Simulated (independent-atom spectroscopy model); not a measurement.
**Sr₄Hf₃TiO₁₂: ion backscattering**

Material: Sr₄Hf₃TiO₁₂, density 6.904 g/cm³ (from a DFT-relaxed cell). Simulated ion backscattering from a thin film (Rutherford cross sections with L'Ecuyer screening, mean atomic weights, no energy loss or resonances); ideal resolution, and atoms about as light as the ion give no peak.

Input settings:

```yaml
task: "rbs"
elements: ["Sr", "Hf", "Ti", "O"]
counts: [4, 3, 1, 12]
density: 6.904   # g/cm^3
ion: "H"
ion_energy: 0.1   # MeV
scattering_angle: 160   # deg
```

Conditions: 0.1 MeV ¹H ions, scattering angle 160°.

| energy (keV) | assignment | relative intensity | kinematic factor | cross section (b/sr) |
| --- | --- | --- | --- | --- |
| 78.3 | O | 5.7 | 0.7830 | 8.68 |
| 92.2 | Ti | 3.5 | 0.9216 | 64.6 |
| 95.6 | Sr | 40.8 | 0.9564 | 186 |
| 97.8 | Hf | 100.0 | 0.9783 | 609 |

Q: How do the shares of the listed intensity compare with the atomic fractions?

A: Hf: 66.6 % of the intensity, 15.0 % of the atoms; Sr: 27.2 % of the intensity, 20.0 % of the atoms; O: 3.8 % of the intensity, 60.0 % of the atoms; Ti: 2.4 % of the intensity, 5.0 % of the atoms. The Rutherford cross section grows roughly as Z².
